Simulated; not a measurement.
Input and command of a calculation (plane waves; scalar-relativistic PAW potentials unless the input names others):

```yaml
crystal:
  lattice:
    - [3.7805063988, 3.7805063988, 0.0]
    - [-3.7805063988, 3.7805063988, 0.0]
    - [0.0, 0.0, 7.4583822158]
  atoms:
    - { symbol: Na, position: [0.5, 0.0, 0.25] }
    - { symbol: Na, position: [0.0, 0.5, 0.75] }
    - { symbol: Na, position: [0.5, 0.0, 0.75] }
    - { symbol: Li, position: [0.0, 0.5, 0.25] }
    - { symbol: Na, position: [0.0, 0.0, 0.4839630171] }
    - { symbol: Na, position: [0.5, 0.5, 0.0160369829] }
    - { symbol: Cd, position: [0.5, 0.5, 0.4803927697] }
    - { symbol: Cd, position: [0.0, 0.0, 0.0196072303] }
basis:
  ecutwfc: 420
kpoints:
  mp_grid: { grid: [1, 1, 1] }
hamiltonian:
  xc: pbesol
scf:
  occupations: { method: gaussian, width: 0.1 }
  max_iter: 100
output:
  forces: true
  eigenvalues: true
  stress: true
```

```bash
dft run input.yaml --threads 1 --pin off --max-ram 2560MiB --backend cpu --events-out ev --progress --plain --runs-dir out
```

Abridged log:
```
Basis set: ecut = 420 eV, 4161 PW (Γ), exchange–correlation on 72×72×100 points (8 copies of the dense FFT grid, shifted against one another)
Bands: 53, of which v1, the nominal top of the filled ones, is band 44 counted from 1 (43 counted from 0)
Symmetry: 8 space group operations
k-points: 1
SCF iter   1: F=—  HF=-23948.783370 eV  |F-HF|=—  |Δ(HF+E_count)|=         —  Δρ=8.78e-3  dr2=3.75e-1  ethr=1.77e-3  ⟨swp⟩=12.0  Hψ=234  notcnv=0
SCF iter   2: F=—  HF=-23948.746957 eV  |F-HF|=—  |Δ(HF+E_count)|=   3.64e-2  Δρ=5.21e-3  dr2=1.20e-1  ethr=4.26e-4  ⟨swp⟩=1.0  Hψ=61  notcnv=0  defer=1
SCF iter   3: F=—  HF=-23948.747469 eV  |F-HF|=—  |Δ(HF+E_count)|=   5.12e-4  Δρ=1.91e-3  dr2=1.28e-2  ethr=1.37e-4  ⟨swp⟩=2.0  Hψ=51  notcnv=0  defer=1
SCF iter   4: F=—  HF=-23948.748213 eV  |F-HF|=—  |Δ(HF+E_count)|=   7.44e-4  Δρ=5.96e-4  dr2=7.70e-4  ethr=1.46e-5  ⟨swp⟩=2.0  Hψ=64  notcnv=0  defer=1
automatic band count: iteration 4 solves 51 bands in place of 53: the levels show a gap, and the empty bands left out lie too high to hold charge; the band table lists the bands solved (type scf.n_extra_bands for more)
SCF iter   5: F=—  HF=-23948.748037 eV  |F-HF|=—  |Δ(HF+E_count)|=   1.76e-4  Δρ=1.21e-4  dr2=2.76e-5  ethr=8.75e-7  ⟨swp⟩=2.0  Hψ=91  notcnv=0  defer=1
SCF iter   6: F=—  HF=-23948.748043 eV  |F-HF|=—  |Δ(HF+E_count)|=   5.75e-6  Δρ=2.81e-5  dr2=1.71e-6  ethr=3.13e-8  ⟨swp⟩=2.0  Hψ=91  notcnv=0  defer=1
SCF iter   7: F=—  HF=-23948.748044 eV  |F-HF|=—  |Δ(HF+E_count)|=   6.07e-7  Δρ=1.03e-5  dr2=1.84e-7  ethr=1.95e-9  ⟨swp⟩=2.0  Hψ=83  notcnv=0  defer=1
SCF iter   8: F=-23948.748044 eV  HF=-23948.748044 eV  |F-HF|=1.09e-10  |Δ(HF+E_count)|=   2.88e-8  Δρ=1.90e-6  dr2=8.26e-9  ethr=1.14e-10  ⟨swp⟩=10.0  Hψ=181  notcnv=0
SCF 1 converged in 8 iterations: F = -23948.748044 eV  dr2 = 8.26e-9
SCF converged after 8 iterations
Free energy (F): -23948.748044 eV
Harris-Foulkes:  -23948.748044 eV  (|F-HF|=1.09e-10)
Internal energy: -23948.748043 eV  (E = F + TS)
E sigma→0 (E₀):  -23948.748043 eV
Entropy (-TS):    0.000000 eV ( 0.000 meV/atom)
Fermi energy:    5.264756 eV
--- Forces (eV/Å), atoms counted from 1 ---
  atom   1  Na     0.00000000     0.00000000     0.00000000
  atom   2  Na     0.00000000     0.00000000     0.00000000
  atom   3  Na     0.00000000     0.00000000     0.00000000
  atom   4  Li     0.00000000     0.00000000     0.00000000
  atom   5  Na     0.00000000     0.00000000    -0.12543199
  atom   6  Na     0.00000000     0.00000000     0.12543199
  atom   7  Cd     0.00000000     0.00000000    -0.22312388
  atom   8  Cd     0.00000000     0.00000000     0.22312388
--- Stress (GPa, compression-positive) ---
       -0.650207       0.000000       0.000000
        0.000000      -0.650207       0.000000
        0.000000       0.000000      -1.025373
  P = ⅓ Tr σ = -0.7753 GPa (-7.753 kbar)
```

**Question.** What is wrong with this input?

**Answer.** The fault is one k-point for a small cell (kpoints.mp_grid.grid: [8, 8, 6] → [1, 1, 1], the first being the value of the sound run). Setting it back cures it. The run converged all the same, with an energy at zero smearing 230 meV/atom above the reference's, pressure -0.78 GPa, largest force 0.223 eV/Å, gap on the mesh 0.77 eV, so convergence alone doesn't show that an input is right. A reference run on usual settings, whose relaxation ended at this geometry, converged, and the end of its own relaxation has pressure 0.08 GPa, largest force 0.010 eV/Å, no gap on the mesh.

Time: 1.2 s on 1 thread of Arm Neoverse V2, with other jobs on the host, peak memory 0.32 GiB.